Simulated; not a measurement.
Zr₂H₂NO₂:
```
CELL_PARAMETERS angstrom
      3.29373     0.00000     0.00000
     -1.64687     2.85245     0.00000
      0.00000     0.00000    40.00000
ATOMIC_POSITIONS crystal
  H  0.33333 0.66667 0.41244
  O  0.33333 0.66667 0.43684
  Zr 0.66667 0.33333 0.47022
  N  0.00000 0.00000 0.50000
  Zr 0.33333 0.66667 0.52978
  O  0.66667 0.33333 0.56316
  H  0.66667 0.33333 0.58756
```
The layer is periodic in x and y and isolated along z.

Relaxed with PBE.

Q: All from PBE (plane waves, PAW), unless another level is named. Give the dynamical stability at Γ.

A: no clearly imaginary mode.

Q: And the highest zone-centre frequency?

A: 3517 cm^-1.

Space group P-3m1 (M2XT2 MXene (fcc sites)-type). The layer was typed in or built on a layer type; whether it exists free-standing was not checked. The PBE relaxation kept the symmetry of its start. The workflow began spin-polarised and lost its moments. As this level gives no gap, phonon frequencies hold no LO–TO term and depend on the k-mesh and smearing (Fermi–Dirac, 0.1 eV here).

Potentials: the later of the program's two PAW sets.
